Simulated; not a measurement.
## CdHOF: reading a single point

```yaml
crystal:
  lattice:
    - [1.68964, 2.92653, 0.00000]
    - [-1.68964, 2.92653, 0.00000]
    - [0.00000, 0.00000, 9.48228]
  atoms:
    - { symbol: Cd, position: [0.33330, 0.33340, 0.00000] }
    - { symbol: Cd, position: [0.66660, 0.66670, 0.50000] }
    - { symbol: F, position: [0.33330, 0.33340, 0.33700] }
    - { symbol: F, position: [0.66660, 0.66670, 0.83700] }
    - { symbol: O, position: [0.00000, 0.00000, 0.10000] }
    - { symbol: O, position: [0.00000, 0.00000, 0.60000] }
    - { symbol: H, position: [0.00000, 0.00000, 0.00000] }
    - { symbol: H, position: [0.00000, 0.00000, 0.50000] }
```

Method: PBE, no spin polarisation; PAW, plane waves to 420 eV, 9×9×3 Γ-centred mesh, fermi-dirac occupations (width 0.07 eV), atoms fixed.

Forces: The largest is on H7 (and as large on other atoms): 2.36 eV/Å, components (0.00, 0.00, -2.36). It makes 180° with the line to a nearest neighbour, O5 at 0.95 Å, pointing away from it.
Stress: The pressure is 15.4 GPa (compression positive), so with the atoms held at these fractions the cell would first expand; the forces are large, so a full relaxation may end otherwise. The principal stresses -1.5, 23.9, 23.9 GPa differ, so its shape would change too.
Electronic structure: The gap is 2.00 eV, direct at the points sampled. A semilocal functional usually gives too small a gap.
Formation energy: -0.88 eV an atom against the elements' usual phases (free molecules for gases, crystals otherwise, with no correction for O₂ or N₂), so it is bound against them; other compounds may still compete. Relaxing would lower it.
Band edges: Within 0.7 eV of the edges, the states project mainly on O p (50 %) and F p (37 %) below the gap and on Cd s (56 %) and F p (14 %) above it.

Origin: a known structure type with other elements, at an estimated volume, so it need not be a known compound. Caveats: atoms or cell far from equilibrium.

Time and hardware: the run behind this (8 atoms in its input) needed 88 s of wall time on one thread (processor not recorded). The program was a development build.
